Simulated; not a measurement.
The relaxed structure here is a generated cell of Fe: the first start was made by a random draw of sites in a space group, and the end was not matched to a known phase here, so it may be hypothetical. Known forms of Fe include space group No. 229.

The end point of a relaxation of Fe. Space group Pm-3m (No. 221). Calculation: r2SCAN (plane waves to 500 eV, PAW, scalar-relativistic).

```cif
data_Fe3
_chemical_formula_sum 'Fe3'
_space_group_name_H-M_alt 'P 1'
_space_group_IT_number 1
_cell_length_a 3.52057
_cell_length_b 3.52057
_cell_length_c 3.52057
_cell_angle_alpha 90.000
_cell_angle_beta 90.000
_cell_angle_gamma 90.000
loop_
_space_group_symop_operation_xyz
  'x, y, z'
loop_
_atom_site_label
_atom_site_type_symbol
_atom_site_fract_x
_atom_site_fract_y
_atom_site_fract_z
_atom_site_occupancy
Fe1 Fe 0.50000 0.00000 0.00000 1
Fe2 Fe 0.00000 0.50000 0.00000 1
Fe3 Fe 0.00000 0.00000 0.50000 1
```

- Volume per atom = 14.55 Å³
- Band gap = zero (metallic)
- Density of states at the Fermi level = about 1.0 states/eV/atom (0.05 eV Fermi–Dirac broadening, 13×13×13 k-mesh)
- Magnetic moment = net 2.88 μB/atom, ferromagnetic
- Shortest distances = Fe–Fe 2.49 Å
- k-mesh = 13×13×13

Spin state reached: ferromagnetic (net 2.88 μB/atom), from parallel starting moments; other spin orders were not run from this start. r2SCAN tends to overstate moments in metals.

The run could not lose the symmetry of its start: the end is stationary, and may be a saddle point rather than a minimum.

All atoms sit on sites fixed by symmetry, so only the cell could relax.
